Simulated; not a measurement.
Ta2BN:
```yaml
crystal:
  lattice:
    - [1.58517, 0.91520, 5.22990]
    - [-1.58517, 0.91520, 5.22990]
    - [0.00000, -1.83039, 5.22990]
  atoms:
    - { symbol: Ta, position: [0.74642, 0.74642, 0.74642] }
    - { symbol: Ta, position: [0.25358, 0.25358, 0.25358] }
    - { symbol: N, position: [0.50000, 0.50000, 0.50000] }
    - { symbol: B, position: [0.00000, 0.00000, 0.00000] }
```

Relaxed with r²SCAN.

Question: Give the Bader charges and basin volumes of the independent atoms, r²SCAN (plane waves, PAW).

Answer: 

| atom | Bader charge (e) | Bader volume (Å³) |
|---|---|---|
| Ta1 | +1.83 | 11.4 |
| N3 | -1.80 | 11.3 |
| B4 | -1.85 | 11.4 |

Space group R-3m. The start of the workflow was typed in or built on a structure type; neither database checked (COD, Materials Project) lists it. Whether it is the stable phase at ambient conditions was not checked. The cell was relaxed with r²SCAN under the symmetry of its start; its stability against distortions is not shown here. No spin polarisation was allowed. Scalar-relativistic: spin–orbit coupling is off unless named, which matters more the heavier the elements.

Potentials: the earlier of the program's two PAW sets. The files were generated under PBE; for other functionals the program regenerates the frozen cores, and for LDA and PBEsol the local potential too.
